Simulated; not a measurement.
Method: PBEsol, scalar-relativistic; collinear spin; PAW, 420 eV, Γ-centred 8×8×8 mesh, 0.05 eV Gaussian smearing; PAW files: the program's generated set soft_2.

A crystal of composition XSb, relaxed at this level of theory, gives this pattern between 10° and 80°.

Cu Kα1 powder pattern (kinematic, no thermal factors).
```tsv
2θ (°)	relative intensity
24.86	20
28.78	100
41.15	78
48.67	11
50.99	28
59.61	13
65.59	5
67.52	37
74.99	27
```

Q: Which lattice and cell does the pattern come from?

A: Cubic, space group Fm-3m (No. 225), a = 6.199 Å, b = 6.199 Å, c = 6.199 Å, α = 90.00°, β = 90.00°, γ = 90.00°. The line positions fix the lattice at most, not the space group, and lines under 1 % of the strongest aren't listed; this is the group of the computed cell.

The calculation on XSb, where X is one element, gave:

```json
{
 "Band gap": "zero (metallic)",
 "Density of states at the Fermi level": "about 0.2 states/(eV·atom)",
 "Magnetic state": "ferromagnetic (the only order tried)",
 "Site spin moments": "X 6.75; Sb -0.07 μB",
 "Spin moment of the cell": "6.96 μB",
 "f electrons (orthogonalised atomic orbitals)": "X 7.18"
}
```

Sites: X on 4b, Sb on 4a.

Q: Which element is X?
A. Th
B. Ac
C. Cm
D. Pa

A: C. X is Cm, so the compound is CmSb.

The cell was built from a prototype; rock salt is the usual structure of such lanthanide and actinide compounds.

Without a U the 5f levels of Cm lie too near the Fermi level, so their share of the states there, and what hangs on it, is overstated. No spin–orbit coupling, a notable omission for heavy elements. Site moments are of spin, integrated over atomic spheres. Only parallel moments were tried, so the real magnetic order may be another.

A run of the calculation behind this (2 atoms in its input, 2 SCF iterations) needed 5.1 s on 4 threads (processor not recorded). The program was a development build.
